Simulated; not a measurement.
TlCl (CsCl type)

```
TlCl
1.0
    7.80012     0.00000     0.00000
    3.90006     3.90006     0.00000
    3.90006     0.00000     3.90006
Tl Cl
2 2
Direct
  0.00000   0.00000   0.00000
  0.50000   0.00000   0.00000
  0.75000   0.50000   0.50000
  0.25000   0.50000   0.50000
```

The atoms are displaced by Q × the pattern below (from a DFPT mode at R = (0.5, 0.5, 0.5), largest move 1; Q in Å), at fixed cell. It is one choice among 3 degenerate patterns. (q is in reciprocal vectors of the primitive cell; the cell shown is doubled to hold the pattern.)

```
atom      x      y       z
----  -----  -----  ------
Cl3   0.000  0.000  -1.000
Cl4   0.000  0.000   1.000
```

Atoms not listed stay in place.

All values below come from PBE (plane waves to 420 eV, PAW, scalar-relativistic). k mesh 9×9×9 (Γ-centred), Fermi-Dirac smearing 0.05 eV. Spin-orbit coupling is left out, though Tl is heavy. TlCl was relaxed with its symmetry unable to fall.

At one point of the scan the forces (eV/Å) are:

```
atom     Fx     Fy      Fz
----  -----  -----  ------
Tl1   0.000  0.000   0.000
Tl2   0.000  0.000   0.000
Cl3   0.000  0.000   0.092
Cl4   0.000  0.000  -0.092
```

Which point is it?
(A) Q = 0.083 Å
(B) Q = 0.017 Å
(C) Q = 0.050 Å

C, Q = 0.050 Å

(For displaced atoms, the force is minus the slope of the energy, and its curvature is a force constant, which sets phonon frequencies.)
